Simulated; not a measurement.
Relaxed-ion elastic tensor of HfS$_{2}$ (CdI2 type, P-3m1) in GPa (Voigt order), r²SCAN+D4 (plane waves, PAW); density 5.90 g/cm³, 22.78 Å³ per atom.

```json
[
 {"": "1", "1": "149", "2": "27.4", "3": "6.0", "4": "-2.2", "5": "0.0", "6": "0.0"},
 {"": "2", "1": "27.4", "2": "149", "3": "6.0", "4": "2.2", "5": "0.0", "6": "0.0"},
 {"": "3", "1": "6.0", "2": "6.0", "3": "28.5", "4": "0.0", "5": "0.0", "6": "0.0"},
 {"": "4", "1": "-2.2", "2": "2.2", "3": "0.0", "4": "7.8", "5": "0.0", "6": "0.0"},
 {"": "5", "1": "0.0", "2": "0.0", "3": "0.0", "4": "0.0", "5": "7.8", "6": "-2.2"},
 {"": "6", "1": "0.0", "2": "0.0", "3": "0.0", "4": "0.0", "5": "-2.2", "6": "60.9"}
]
```

Task: Is the crystal mechanically stable?

Result: Yes: the smallest eigenvalue of C is 7.7 GPa.

Task: Work out the Voigt, Reuss and Hill averages.

Result: K_V = 45.1, K_R = 23.7, K_H = 34.4; G_V = 34.5, G_R = 14.4, G_H = 24.4 GPa.

Task: Give Young's modulus, Poisson's ratio, Pugh's ratio and the universal anisotropy index.

Result: E = 9KG/(3K + G) = 59.3 GPa; ν = 0.21; K/G = 1.41 (brittle by the Pugh limit of 1.75); A_U = 5G_V/G_R + K_V/K_R − 6 = 7.83.

Task: Estimate the sound speeds and the Debye temperature.

Result: v_l = √((K + 4G/3)/ρ) = 3370 m/s, v_t = √(G/ρ) = 2040 m/s, mean 2250 m/s; Θ = (h/k)(3n/4πV)^(1/3) v_m = 236 K.

Task: Solve the Christoffel equation for the three sound speeds along x, y, z.

Result: Eigenvalues of C_ijkl n_j n_l equal ρv². In km/s, slowest first: x 1.14, 3.22, 5.03; y 1.15, 3.21, 5.03; z 1.15, 1.15, 2.20.

Task: How much does each axis shrink under pressure?

Result: Linear compressibilities β_i = Σ_j S_ij (j = 1 to 3): x 4.5, y 4.5, z 33 per TPa.

The cell was relaxed with r²SCAN+D4 under the symmetry of its start. The run is not spin-polarised. Scalar-relativistic: spin–orbit coupling is off unless named, which matters more the heavier the elements.

Potentials: the later of the program's two PAW sets.
